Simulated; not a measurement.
Values for one crystal, relaxed and computed with plane-wave PAW PBEsol; other levels are named.

```yaml
volume_per_atom: 14.49 Å³
electronic_character: metallic (no gap)
Elastic constants (relaxed ions, GPa): C11 = 0.6, C12 = 67.6, C44 = -74.7
highest_zone_centre_frequency: 522 cm^-1
mechanical_stability: unstable (C has a negative eigenvalue)
Bulk modulus (Birch–Murnaghan fit): 45.4 GPa
zone_centre_stability: no imaginary mode at Γ
```

Task: Pick the material that matches.
A) Ga, α-Ga
B) Os, diamond
C) Be, diamond
D) In, diamond

Result: C, Be, diamond

Space group Fd-3m (diamond). The start of the workflow was typed in or built on a structure type; neither database checked (COD, Materials Project) lists it. It is not the phase usual at ambient conditions (space group No. 194). Symmetry was held in the PBEsol relaxation. As this level gives no gap, shear constants depend on the k-mesh and smearing (Fermi–Dirac, 0.1 eV here). As this level gives no gap, phonon frequencies hold no LO–TO term and depend on the k-mesh and smearing (Fermi–Dirac, 0.1 eV here).

Potentials: the earlier of the program's two PAW sets. The files were generated under PBE; for other functionals the program regenerates the frozen cores, and for LDA and PBEsol the local potential too.
